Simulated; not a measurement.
Clean, relaxed (011) surface of Ti2O, space group P-3m1 (No. 164) (top face towards +c; atoms held fixed, by place in the list: 1, 2, 3, 4, 5, 6):

```
CELL_PARAMETERS angstrom
2.97897 0.00000 0.00000
-1.48949 5.45405 0.00000
0.00000 0.00000 25.18166
ATOMIC_POSITIONS crystal
Ti 0.82211 0.64422 0.33755
Ti 0.56602 0.13203 0.35551
O 0.38813 0.77625 0.39166
Ti 0.21024 0.42047 0.42781
Ti 0.95414 0.90829 0.44577
O 0.77625 0.55251 0.48192
Ti 0.59845 0.19701 0.51999
Ti 0.34551 0.69114 0.53618
O 0.16335 0.32668 0.57067
Ti 0.98711 0.97434 0.61910
Ti 0.71989 0.43977 0.62098
O 0.56191 0.12399 0.65799
```

Method: DFT PBE, scalar-relativistic, plane waves, PAW. Plane waves to 420 eV, a k mesh through Γ of 10×6×1 on the computed 12-atom cell and Gaussian smearing (0.10 eV); no spin polarisation. A dipole correction removes the field between periodic images along c.

O (atom) is adsorbed on the top face, one adsorbate per 16.2 Å², and relaxed from 2 starting sites (fractions of a and b). E_ads counts from the clean slab and the free adsorbate (spin-polarised where it has unpaired electrons); negative means bound. Heights count from the highest slab atom after relaxation. Δφ is the top face's. Δp counts per cell along +c. Bonded neighbours lie within 1.25 times the sum of covalent radii (1.35 for H) and, on that scale, within 12 % of the closest. With the adsorbate the cell is lengthened along c to keep the vacuum.

```csv
start,ends at,E_ads (eV),height (Å),shortest contact,Δφ (eV),Δp (e·Å)
"top (O) at (0.56, 0.12)","(0.86, 0.72), 2 bonded neighbours (Ti)",-7.88,0.35,O–Ti 1.77 Å,+1.40,-0.126
"hollow (Ti-Ti) at (0.35, 0.71)","(0.36, 0.72), 4 bonded neighbours (Ti)",-8.42,-0.73,O–Ti 2.03 Å,-0.46,+0.041
```

Among the sites tried, the lowest end comes from the hollow (Ti-Ti) at (0.35, 0.71) start; other sites may lie lower.

Each end is the local minimum or symmetric point that its start leads to.

Spin polarisation was left out, and a magnetic state may lie lower.

Wall-clock times, where recorded: PBE cell relaxation (3 atoms), 66 s on one thread; PBE single point, 5.6 min on one thread; PBE relaxation (3 runs, 12 to 13 atoms), 4.2 to 17 min each on 2 threads. They ran on various Arm Neoverse and Intel Xeon processors (where recorded). Launch command of the longest: `dft run input.yaml --threads 2 --pin off --max-ram 5120MiB --backend cpu --events-out ev --progress --plain --runs-dir out`. Each time covers all that its run computed. Some hosts were shared, so the times are rough. The program was a development build.
